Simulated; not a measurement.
Input:

AlGa3As4:
```
AlGa3As4
1.0
    4.00757     0.00000     0.00000
    0.00000     4.00757     0.00000
    0.00000     0.00000    11.31147
Ga As Al
3 4 1
Direct
  0.00000   0.00000   0.75040
  0.50000   0.50000   0.00000
  0.00000   0.00000   0.24960
  0.50000   0.00000   0.87524
  0.00000   0.50000   0.12476
  0.50000   0.00000   0.37487
  0.00000   0.50000   0.62513
  0.50000   0.50000   0.50000
```

This is the PBEsol-relaxed structure.

Q: All from PBEsol (plane waves, PAW), unless another level is named. Predict the bulk modulus (Birch–Murnaghan fit).

A: 69.9 GPa.

Q: Predict the highest zone-centre frequency (without LO–TO term).

A: 376 cm⁻¹.

Space group P-4m2. The start of the workflow was typed in or built on a structure type; neither database checked (COD, Materials Project) lists it. Whether it is the stable phase at ambient conditions was not checked. The cell was relaxed with PBEsol under the symmetry of its start; its stability against distortions is not shown here.

Potentials: the earlier of the program's two PAW sets. The files were generated under PBE; for other functionals the program regenerates the frozen cores, and for LDA and PBEsol the local potential too.
